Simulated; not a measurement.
IrO2 (rutile, P4_2/mnm) under volume change, DFT-PBEsol with PAW potentials, shape and atoms relaxed at each volume.

| V (Å³/atom) | E − E(relaxed) (meV/atom) | P (GPa) |
|---|---|---|
| 9.563 | 92.3 | 34.14 |
| 9.879 | 38.6 | 20.81 |
| 10.194 | 9.1 | 9.53 |
| 10.509 | 0.0 | 0.00 |
| 10.824 | ? | ? |
| 11.140 | 30.8 | -14.79 |
| 11.455 | ? | ? |

### Question
Fill in the missing entries.

### Answer

- 10.824, E − E(relaxed) (meV/atom): 8.1
- 10.824, P (GPa): -8.04
- 11.455, E − E(relaxed) (meV/atom): 65.6
- 11.455, P (GPa): -20.45

### Question
What does a third-order Birch–Murnaghan fit give for V₀, B₀ and B′?

### Answer
V₀ = 10.51 Å³/atom, B₀ = 290 GPa, B′ = 4.7.

Symmetry was held in the PBEsol relaxation. The run is not spin-polarised. The volume moved by -16 % from the start of the relaxation. Spin–orbit coupling is left out wherever it is not named.

Potentials: the later of the program's two PAW sets.
